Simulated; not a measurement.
Ga:
```xyz
2
Lattice="2.7326 0.0000 0.0000 0.0000 3.3456 0.0000 -1.3558 0.0000 3.9700" Properties=species:S:1:pos:R:3 pbc="T T T"
Ga     0.6811     2.5092     0.9241
Ga     0.6958     0.8364     3.0459
```

This is the r²SCAN-relaxed structure.

**Question.** All from plane-wave PAW r²SCAN, unless another level is named. Predict the density of states at the Fermi level.

**Answer.** 0.31 states/eV per atom (mean over ±0.08 eV).

Space group P2_1/m. The workflow started from a Materials Project entry (that database holds measured and hypothetical structures alike); the Crystallography Open Database files this formula in space group No. 63, but the cells were not matched. It is not the phase usual at ambient conditions (space group No. 64). The cell lies within 0.08 Å of space group Cmcm, so the lower symmetry may be a remainder of the relaxation. The r²SCAN relaxation kept the symmetry of its start; of distortions, only those at the zone centre were tested. Spin–orbit coupling is left out.

Potentials: the later of the program's two PAW sets.
